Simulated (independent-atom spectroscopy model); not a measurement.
**Ion backscattering of La₃SbI₃**

Material: La₃SbI₃, density 5.623 g/cm³ (from a DFT-relaxed cell). Simulated ion backscattering from a thin film (Rutherford cross sections with L'Ecuyer screening, mean atomic weights, no energy loss or resonances); ideal resolution, and atoms about as light as the ion give no peak.

Conditions: 2 MeV ⁴He ions, scattering angle 165°.

| energy (keV) | assignment | relative intensity | kinematic factor | cross section (b/sr) |
| --- | --- | --- | --- | --- |
| 1757 | Sb | 26.7 | 0.8787 | 3.45 |
| 1767 | I | 86.5 | 0.8833 | 3.72 |
| 1786 | La | 100.0 | 0.8929 | 4.30 |

Problem. How do the shares of the listed intensity compare with the atomic fractions?

Solution. La: 46.9 % of the intensity, 42.9 % of the atoms; I: 40.6 % of the intensity, 42.9 % of the atoms; Sb: 12.5 % of the intensity, 14.3 % of the atoms. The Rutherford cross section grows roughly as Z².
